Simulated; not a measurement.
# A decomposition energy, worked out: HfTi2Si2

Computed with an electronic-structure code, DFT PBE, scalar-relativistic, plane waves, PAW. All cells share a 420 eV cutoff and Γ-centred k meshes spaced at most about 0.3 Å⁻¹ (about 0.25 or finer for metals, 2π included). No spin polarisation.

Energies over the elements count from the elements' standard structures at the same level, with no fitted energy shifts.

All energies are static (0 K, no zero-point motion). These runs have no spin–orbit coupling, which can matter for Hf.

A trial structure of HfTi2Si2 (reached from: Li2MnO2 type (P-3m1); relaxed: space group P-3m1 (No. 164), a = 3.925 Å, c = 6.863 Å) has a formation energy of -0.400 eV/atom. At its composition the lowest mixture among the elements and 13 reference phases computed alike (others may be missing) consists of these:

```
            phase             source  ΔE_f (eV/atom)
  Hf3Si2 (P4/mbm)  Materials Project          -0.797
Ti5Si4 (P4_12_12)  Materials Project          -0.795
Ti5Si3 (P6_3/mcm)                COD          -0.775
```

Question: Write the balanced decomposition and find its energy per atom, per formula unit and per mole of formula units.

Answer: Balancing Hf, Ti and Si gives 15 HfTi2Si2 → 5 Hf3Si2 + 2 Ti5Si4 + 4 Ti5Si3. The left side holds 75 atoms, and the products take 25/75 (Hf3Si2), 18/75 (Ti5Si4) and 32/75 (Ti5Si3) of them. The mixture therefore lies at 25/75 × (-0.797) + 18/75 × (-0.795) + 32/75 × (-0.775) = -0.787 eV/atom. The reaction energy is -0.787 − (-0.400) = -0.387 eV/atom. Times 5 atoms that is -1.935 eV per HfTi2Si2, and times 96.485 it is -187 kJ per mole of HfTi2Si2. Decomposition is downhill, so the trial structure is unstable against this mixture.
